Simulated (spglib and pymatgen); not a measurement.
## MgRh: a form to analyse

The cell below is in an arbitrary setting: basis, origin, orientation and order of atoms are not standard.

```yaml
crystal:
  lattice:
    - [0.00000, 3.08685, 0.00000]
    - [-3.08685, 3.08685, 3.08685]
    - [3.08685, 3.08685, 0.00000]
  atoms:
    - { symbol: Mg, position: [0.90396, 0.79984, 0.05093] }
    - { symbol: Rh, position: [0.90396, 0.29984, 0.05093] }
```

What is the symmetry of this crystal? Give space group, standard cell and sites.

Cubic, point group m-3m, Pearson symbol cP2, CsCl type structure; the primitive cell holds 2 atoms. Sites, in one of the equivalent choices of origin:

Space group Pm-3m (No. 221); a = b = c = 3.087 Å, α = β = γ = 90.00°

| atom | site | symmetry | x | y | z |
|---|---|---|---|---|---|
| Mg | 1a | m-3m | 0.0000 | 0.0000 | 0.0000 |
| Rh | 1b | m-3m | 0.5000 | 0.5000 | 0.5000 |

Structure: Materials Project mp-1172, relaxed with DFT. Worked out with spglib and pymatgen to 0.01 Å.
